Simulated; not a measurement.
A relaxed structure of Zr. Space group P6₃/mmc (No. 194), hcp (Mg type). Calculation: PBE (plane waves to 420 eV, PAW, scalar-relativistic).

```cif
data_Zr2
_chemical_formula_sum 'Zr2'
_space_group_name_H-M_alt 'P 1'
_space_group_IT_number 1
_cell_length_a 3.23163
_cell_length_b 3.23163
_cell_length_c 5.17377
_cell_angle_alpha 90.000
_cell_angle_beta 90.000
_cell_angle_gamma 120.000
loop_
_space_group_symop_operation_xyz
  'x, y, z'
loop_
_atom_site_label
_atom_site_type_symbol
_atom_site_fract_x
_atom_site_fract_y
_atom_site_fract_z
_atom_site_occupancy
Zr1 Zr 0.66667 0.33333 0.75000 1
Zr2 Zr 0.33333 0.66667 0.25000 1
```

- Volume per atom = 23.40 Å³
- Band gap = no gap (metallic)
- Density of states at the Fermi level = about 0.97 states/eV/atom (0.05 eV Fermi–Dirac broadening, 17×17×9 k-mesh)
- Shortest distances = Zr–Zr 3.19 Å
- k-mesh = 17×17×9

No spin polarisation in the result.

The run could not lose the symmetry of its start.

It was reached from a disturbed copy of a P6/mmm (No. 191) cell (AFLOW prototype A_hP1_191_a (A_f, as in Sn)), against which it lies -0.37 eV/atom.
